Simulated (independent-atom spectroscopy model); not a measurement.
# X-ray fluorescence of PrAlH₆

Material: PrAlH₆, density 3.842 g/cm³ (from a DFT-relaxed cell). Simulated primary fluorescence of a thick homogeneous sample (Sherman equation, xraylib cascade cross sections); no secondary enhancement or detector response. Only a fixed set of main lines is modelled (Kα, Kβ; from Sc Lℓ, Lη, Lα, Lβ1-4,6,15, Lγ1-3; from Gd Mα and Mβ, which are rough), and Siegbahn partners within 80 eV are merged at their weighted mean. Lines under 1 keV or 0.3 % are left out.

Conditions: 40 keV photons, incidence 45°, take-off 45° from the surface.

```
energy (keV)  assignment  relative intensity  depth (μm)
       4.453       Pr Lℓ                 2.9         5.1
       4.929       Pr Lη                 1.6         6.5
       5.031    Pr Lα1,2               100.0         6.9
       5.489      Pr Lβ1                78.4         8.6
       5.497      Pr Lβ4                26.1         8.6
       5.593      Pr Lβ3                41.4         9.0
       5.660      Pr Lβ6                 1.2         9.3
       5.851   Pr Lβ2,15                24.0          10
       6.327      Pr Lγ1                 7.3         4.8
       6.610    Pr Lγ2,3                 7.2         4.0
```

The depth is the 1/e sampling depth of each line in this geometry.

No peak is listed for Al, H: its lines are not excited, lie outside the range or fall under the cut.
